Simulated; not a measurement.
ZrN4Si2:
```yaml
crystal:
  lattice:
    - [3.03590, 0.00000, 0.00000]
    - [-1.51795, 2.62917, 0.00000]
    - [0.00000, 0.00000, 40.00000]
  atoms:
    - { symbol: N, position: [0.33333, 0.66667, 0.41407] }
    - { symbol: Si, position: [0.66667, 0.33333, 0.42568] }
    - { symbol: N, position: [0.66667, 0.33333, 0.46911] }
    - { symbol: Zr, position: [0.00000, 0.00000, 0.50000] }
    - { symbol: N, position: [0.33333, 0.66667, 0.53089] }
    - { symbol: Si, position: [0.33333, 0.66667, 0.57432] }
    - { symbol: N, position: [0.66667, 0.33333, 0.58593] }
```
Free-standing layer in the xy plane with vacuum along z and no interaction between images.

Relaxed with r²SCAN+D4.

Question: All from plane-wave PAW r²SCAN+D4, unless another level is named. Give the hole effective mass, in the valley at Γ.

Answer: band 1: 1.1 mₑ; band 2: 0.33 mₑ.

Question: What about the HSE06 gap on the r²SCAN+D4 cell?

Answer: 2.00 eV.

Question: Next, the gap with spin–orbit coupling?

Answer: 1.36 eV.

Question: And the band gap?

Answer: 1.38 eV (indirect).

Space group P-3m1 (MA2Z4 (octahedral core, outer Z over the far inner Z)-type). The layer was typed in or built on a layer type; whether it exists free-standing was not checked. Symmetry was held in the r²SCAN+D4 relaxation; its stability against distortions is not shown here. The run is not spin-polarised. Spin–orbit coupling is left out wherever it is not named.

Potentials: the later of the program's two PAW sets.
